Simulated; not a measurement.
CdS (P6_3mc) was relaxed and computed twice (plane waves, PAW), once with HSE06 and once with PBE.

```tsv
	run 1	run 2
cell	a = b = 4.166 Å, c = 13.570 Å, α = β = 90.00°, γ = 120.00°	a = 4.1933 Å, b = 4.1933 Å, c = 13.6730 Å, α = 90.00°, β = 90.00°, γ = 120.00°
gap (eV)	2.14	1.08
B₀ by P(V) fit (GPa)	59.3	53.3
```

Which run used which functional?

Run 1 is HSE06, run 2 is PBE.

Built on a structure type that need not be the filed one of that space group: CdS, P6_3mc (Cd on 2a, Cd on 2b, S on 2a, S on 2b). Not the usual ambient phase: CdS, P6_3mc (Cd on 2a, Cd on 2b, S on 2a, S on 2b). All cells were relaxed under the symmetry of their starts (and spin orders); stability against distortions was not tested throughout. Spin–orbit coupling is left out wherever it is not named.

Potentials: the later of the program's two PAW sets.

The program is a plane-wave DFT code.
